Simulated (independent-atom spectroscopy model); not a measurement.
# X-ray reflectivity of W / MgF₂ / CeO₂ / AlN / Al₂O₃

Model calculation of the specular X-ray reflectivity by Parratt recursion with Névot-Croce roughness and Henke factors; no beam divergence or background; θ is the grazing angle of incidence, not 2θ. Photon energy 8047.8 eV; layers from the top.

```
layer  density (g/cm³)  thickness (nm)  roughness of its top (nm)
    W            19.18            5.93                       0.33
 MgF₂             2.81            20.5                       0.82
 CeO₂             6.25            3.48                       0.65
  AlN             3.19            4.26                       0.92
Al₂O₃             3.95       substrate                       0.52
```

| θ (°) | log₁₀ R |
| --- | --- |
| 0.08 | -0.01 |
| 0.11 | -0.02 |
| 0.14 | -0.02 |
| 0.17 | -0.03 |
| 0.2 | -0.03 |
| 0.23 | -0.04 |
| 0.26 | -0.05 |
| 0.29 | -0.06 |
| 0.32 | -0.08 |
| 0.35 | -0.10 |
| 0.38 | -0.13 |
| 0.41 | -0.17 |
| 0.44 | -0.17 |
| 0.47 | -0.20 |
| 0.5 | -0.26 |
| 0.53 | -0.37 |
| 0.56 | -0.43 |
| 0.59 | -0.45 |
| 0.62 | -0.52 |
| 0.65 | -0.70 |
| 0.68 | -0.92 |
| 0.71 | -1.03 |
| 0.74 | -1.10 |
| 0.77 | -1.27 |
| 0.8 | -1.59 |
| 0.83 | -2.00 |
| 0.86 | -2.19 |
| 0.89 | -2.25 |
| 0.92 | -2.44 |
| 0.95 | -2.70 |
| 0.98 | -2.65 |
| 1.01 | -2.39 |
| 1.04 | -2.24 |
| 1.07 | -2.23 |
| 1.1 | -2.31 |
| 1.13 | -2.35 |
| 1.16 | -2.30 |
| 1.19 | -2.26 |
| 1.22 | -2.30 |
| 1.25 | -2.42 |
| 1.28 | -2.53 |
| 1.31 | -2.59 |
| 1.34 | -2.64 |
| 1.37 | -2.73 |
| 1.4 | -2.84 |
| 1.43 | -2.96 |
| 1.46 | -3.10 |
| 1.49 | -3.24 |
| 1.52 | -3.30 |
| 1.55 | -3.28 |
| 1.58 | -3.33 |
| 1.61 | -3.47 |
| 1.64 | -3.55 |
| 1.67 | -3.45 |
| 1.7 | -3.36 |
| 1.73 | -3.39 |
| 1.76 | -3.50 |
| 1.79 | -3.54 |
| 1.82 | -3.49 |
| 1.85 | -3.46 |

The reflectivity stays below one half from 0.53° on. Away from its ends the grid shows 4 minima deeper than 0.02 in log₁₀ R, and log₁₀ R is -3.5 at 1.85°.
